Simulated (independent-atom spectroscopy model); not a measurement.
Model calculation of the refractive index n = 1 − δ + i β from Henke atomic scattering factors, independent atoms; the tables cover 30 eV to 30 keV.

The intended calculation: MgF₂, density 3.15 g/cm³, photon energy 2984.3 eV.

Q: This was typed. What does the program do?

```yaml
formula: MgF2
density: 3.15   # g/cm3
photon_energy: 2.9843   # eV
```

A: It refuses the input: photon energy outside the tables. The energy was typed in keV where eV is read. The sound input gives δ = 7.300e-05 and β = 4.641e-06.
